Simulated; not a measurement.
Trajectory cell N32Y32 of rocksalt YN

Computed with DFT, PBEsol, PAW, plane waves.

Command:

```sh
dft run in.yaml --threads 4 --pin off --max-ram 61750MiB --runs-dir r --events-out ev --progress --plain --backend cuda --devices 0, --max-vram 37GiB
```

The input less its lattice and atoms:

```yaml
accuracy: low
kpoints:
  mp_grid: { grid: [1, 1, 1] }
hamiltonian:
  xc: pbesol
scf:
  occupations: { method: fermi_dirac, width: 0.1 }
md:
  ensemble: nvt_langevin
  timestep: 2.5
  n_steps: 240
  temperature: 500
  temperature_schedule: [{ n_steps: 120, end_temperature: 500 }, { n_steps: 120, end_temperature: 500 }]
  friction: 0.02
  initial_velocities: maxwell_boltzmann
  seed: 1
```

Start:

```xyz
64
Lattice="9.7323 0.0000 0.0000 0.0000 9.7323 0.0000 0.0000 0.0000 9.7323" Properties=species:S:1:pos:R:3 pbc="T T T"
N     2.4197    0.0087    9.7217
N     2.4596    0.0133    4.8798
N     2.4128    4.8853    9.7306
N     2.4204    4.8782    4.8717
N     7.2883    9.7261    9.7276
N     7.2673    9.7314    4.8934
N     7.3178    4.8523    0.0028
N     7.3214    4.8595    4.8749
N     9.7143    2.4766    0.0029
N     9.7046    2.4367    4.8896
N     9.7172    7.2991    9.7256
N     9.7019    7.3041    4.8794
N     4.8761    2.4692    9.7151
N     4.9074    2.4322    4.8863
N     4.8486    7.2827    0.0201
N     4.8334    7.2647    4.8174
N     9.7213    0.0043    2.4040
N     9.7180    9.7179    7.3146
N     9.7141    4.8988    2.4251
N     9.7046    4.8588    7.3303
N     4.8661    0.0183    2.4265
N     4.8601    9.7280    7.2513
N     4.8734    4.8653    2.4201
N     4.8471    4.8581    7.3117
N     2.4507    2.4351    2.4219
N     2.4507    2.4044    7.3039
N     2.4350    7.3015    2.4152
N     2.4235    7.3220    7.3151
N     7.3015    2.4288    2.4487
N     7.2903    2.3963    7.2639
N     7.3165    7.2766    2.4378
N     7.2838    7.3066    7.3383
Y     9.7217    0.0243    0.0048
Y     0.0136    0.0000    4.8612
Y     9.7104    4.8595    0.0322
Y     0.0164    4.8841    4.8386
Y     4.8644    0.0012    0.0364
Y     4.8488    9.6973    4.9065
Y     4.8627    4.8637    9.7254
Y     4.8866    4.8819    4.8569
Y     2.4327    2.4548    9.7277
Y     2.4564    2.4275    4.8477
Y     2.4113    7.2753    0.0215
Y     2.4319    7.2777    4.8502
Y     7.2821    2.4288    9.7162
Y     7.3263    2.4395    4.8503
Y     7.2721    7.2850    9.7175
Y     7.2964    7.3106    4.8772
Y     2.4274    9.7209    2.4441
Y     2.4306    9.7017    7.3127
Y     2.4309    4.8491    2.4305
Y     2.4038    4.8780    7.3009
Y     7.3300    0.0201    2.4551
Y     7.2904    0.0200    7.3042
Y     7.2995    4.8664    2.4140
Y     7.2703    4.8379    7.2795
Y     9.7216    2.4347    2.4423
Y     0.0175    2.4126    7.3037
Y     0.0209    7.2975    2.4484
Y     0.0070    7.2730    7.2856
Y     4.8527    2.4364    2.4378
Y     4.8791    2.4115    7.3228
Y     4.8681    7.2805    2.4085
Y     4.8827    7.2888    7.2524
```

Some of the steps:

```
step  free energy without the kinetic part, less step 0 (eV)  temperature (K)  largest force component (eV/Å)
   0                                                   0.000              492                            0.62
   5                                                   0.750              356                            1.29
  10                                                   1.055              345                            1.81
  15                                                   0.954              369                            1.72
  20                                                   1.005              436                            2.33
  25                                                   1.102              412                            2.56
  30                                                   0.788              386                            2.52
  35                                                   0.185              479                            1.97
  40                                                  -0.500              523                            2.88
  45                                                  -0.076              447                            2.47
  50                                                  -0.563              522                            2.33
  55                                                  -1.109              584                            1.77
  60                                                  -0.732              441                            2.04
  65                                                  -0.403              424                            2.19
  70                                                  -0.578              446                            2.20
  75                                                  -0.636              444                            1.88
  80                                                  -0.971              429                            1.96
  85                                                  -1.238              498                            2.08
  90                                                  -1.477              526                            2.19
  95                                                  -1.089              453                            1.95
 100                                                  -0.560              456                            2.45
 105                                                  -0.064              502                            2.94
 110                                                  -0.103              507                            3.39
 115                                                  -0.094              499                            3.11
 120                                                  -0.145              550                            2.07
 125                                                  -0.012              559                            2.62
 130                                                  -0.522              552                            2.37
 135                                                  -0.145              510                            1.99
 140                                                  -0.475              565                            2.67
 145                                                  -0.148              491                            2.56
 150                                                  -0.253              488                            2.53
 155                                                  -0.609              512                            2.17
 160                                                   0.023              445                            2.14
 165                                                   0.042              511                            2.06
 170                                                  -0.194              499                            1.90
 175                                                  -0.503              524                            2.11
 180                                                  -0.509              515                            1.99
 185                                                   0.023              588                            2.72
 190                                                   0.615              537                            1.98
 195                                                   0.543              632                            2.45
 200                                                   0.521              584                            3.25
 205                                                   0.549              618                            2.86
 210                                                   0.559              578                            2.39
 215                                                   0.446              622                            2.54
 220                                                   0.269              632                            3.42
 225                                                   0.461              630                            3.37
 230                                                   0.408              573                            2.73
 235                                                  -0.219              615                            1.76
 240                                                   0.499              528                            2.94
```

Structure at step 120 of the program's count:

```
N Y
1.0
     9.73232    0.00000    0.00000
     0.00000    9.73232    0.00000
     0.00000    0.00000    9.73232
N Y
32 32
Direct
  0.23524 0.00342 0.00081
  0.22611 0.00536 0.51011
  0.21990 0.52151 0.01425
  0.23274 0.52383 0.52532
  0.73116 0.01686 0.00482
  0.72227 0.02330 0.51334
  0.73106 0.51560 0.00918
  0.73729 0.49878 0.49996
  0.99743 0.26862 0.01594
  0.99626 0.26538 0.52971
  0.99197 0.76580 0.01601
  0.99731 0.76150 0.51883
  0.48079 0.25214 0.01219
  0.48442 0.25081 0.48950
  0.47928 0.75898 0.00811
  0.48447 0.75402 0.51305
  0.98521 0.00723 0.27288
  0.97315 0.02169 0.76585
  0.98298 0.52477 0.27056
  0.97350 0.51392 0.75831
  0.48103 0.99950 0.25707
  0.48677 0.01071 0.75688
  0.48477 0.51117 0.27213
  0.48774 0.51711 0.75243
  0.22792 0.24849 0.24295
  0.25077 0.26472 0.76855
  0.22677 0.74934 0.24358
  0.23380 0.77188 0.75104
  0.73022 0.26478 0.26358
  0.72178 0.26143 0.75745
  0.72647 0.76312 0.26794
  0.75305 0.76483 0.76136
  0.00071 0.99040 0.00449
  0.00094 0.99726 0.50117
  0.98584 0.49681 0.00182
  0.00999 0.49432 0.50605
  0.49832 0.99198 0.99230
  0.50553 0.99606 0.48332
  0.50427 0.49653 0.98821
  0.49221 0.49213 0.49919
  0.24412 0.25426 0.00619
  0.24135 0.24048 0.46924
  0.24494 0.75459 0.98607
  0.24258 0.74397 0.49546
  0.74799 0.24793 0.99133
  0.75693 0.24446 0.50234
  0.74934 0.75324 0.99720
  0.76274 0.73728 0.50167
  0.24614 0.97945 0.24900
  0.25794 0.99378 0.74588
  0.24497 0.49313 0.23312
  0.25353 0.48517 0.75166
  0.74581 0.98690 0.24165
  0.75128 0.00745 0.74042
  0.75118 0.49084 0.25781
  0.74996 0.49800 0.74672
  0.99657 0.24102 0.24335
  0.99753 0.25056 0.74876
  0.00428 0.74557 0.25250
  0.00113 0.75559 0.75044
  0.50849 0.23618 0.24288
  0.49122 0.23544 0.73819
  0.49465 0.74573 0.23112
  0.50727 0.75769 0.73219
```

End:

```
N Y
1.0
     9.73232    0.00000    0.00000
     0.00000    9.73232    0.00000
     0.00000    0.00000    9.73232
N Y
32 32
Direct
  0.23636 0.03313 0.02438
  0.23420 0.03631 0.51994
  0.23511 0.53310 0.02801
  0.22844 0.52440 0.51178
  0.72098 0.04108 0.02534
  0.72513 0.03548 0.52969
  0.71513 0.51641 0.02615
  0.74903 0.53812 0.52159
  0.97834 0.26807 0.01001
  0.98124 0.27216 0.51159
  0.96799 0.77169 0.02270
  0.97627 0.78782 0.52610
  0.46253 0.28203 0.01692
  0.47505 0.26500 0.51482
  0.47756 0.76732 0.00812
  0.48252 0.77809 0.51155
  0.99110 0.01630 0.26447
  0.98781 0.01910 0.76479
  0.98158 0.51618 0.25461
  0.98041 0.50223 0.77019
  0.45964 0.01685 0.26989
  0.46997 0.03313 0.76676
  0.48261 0.50189 0.25269
  0.47537 0.53264 0.75798
  0.21990 0.27479 0.26444
  0.22507 0.27828 0.76361
  0.24291 0.76781 0.27397
  0.22291 0.77033 0.75421
  0.73810 0.28319 0.25732
  0.73654 0.28203 0.74920
  0.73172 0.77559 0.26993
  0.74474 0.78256 0.75747
  0.98935 0.00772 0.99234
  0.99817 0.02028 0.49224
  0.98443 0.50183 0.00006
  0.99519 0.50848 0.50265
  0.47959 0.01490 0.00033
  0.49477 0.01581 0.49895
  0.48047 0.50511 0.00814
  0.49323 0.50808 0.50212
  0.24757 0.26026 0.01163
  0.24566 0.25690 0.49419
  0.24968 0.76593 0.99591
  0.24665 0.75905 0.50164
  0.74219 0.26728 0.99510
  0.75266 0.25531 0.49982
  0.73801 0.74473 0.98740
  0.74914 0.76478 0.51479
  0.23213 0.99753 0.26070
  0.24350 0.01131 0.74461
  0.24673 0.51248 0.23961
  0.25332 0.50164 0.75429
  0.74170 0.00760 0.23686
  0.74455 0.02078 0.75314
  0.73731 0.51525 0.24829
  0.73839 0.50819 0.74106
  0.99334 0.27386 0.24742
  0.99193 0.25541 0.74730
  0.98798 0.74861 0.24763
  0.99619 0.75209 0.74776
  0.50644 0.25570 0.25507
  0.48906 0.26245 0.76036
  0.49076 0.76059 0.25111
  0.48778 0.75502 0.73923
```

The run ended as planned.

Time: 3.4 min of wall time on one NVIDIA H100 with 4 processor threads, on a host shared with other runs; peak host memory 1.2 GiB.
